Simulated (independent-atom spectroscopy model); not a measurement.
# Ion backscattering of Sr₄P₅Pd₅

Material: Sr₄P₅Pd₅, density 6.059 g/cm³ (from a DFT-relaxed cell). Calculated for a thin film: kinematic factor at the mean atomic weight, Rutherford cross section in the laboratory frame with L'Ecuyer screening, area = atoms × cross section. Energy loss, isotope splitting and nuclear resonances are left out, resolution is ideal, and atoms about as light as the ion give no peak.

Conditions: 3 MeV ⁷Li ions, scattering angle 120°.

| energy (keV) | assignment | relative intensity | kinematic factor | cross section (b/sr) |
| --- | --- | --- | --- | --- |
| 1500 | P | 10.1 | 0.5000 | 0.487 |
| 2358 | Sr | 54.6 | 0.7860 | 3.28 |
| 2461 | Pd | 100.0 | 0.8203 | 4.81 |

Q: How do the shares of the listed intensity compare with the atomic fractions?

A: Pd: 60.7 % of the intensity, 35.7 % of the atoms; Sr: 33.1 % of the intensity, 28.6 % of the atoms; P: 6.2 % of the intensity, 35.7 % of the atoms. The Rutherford cross section grows roughly as Z².
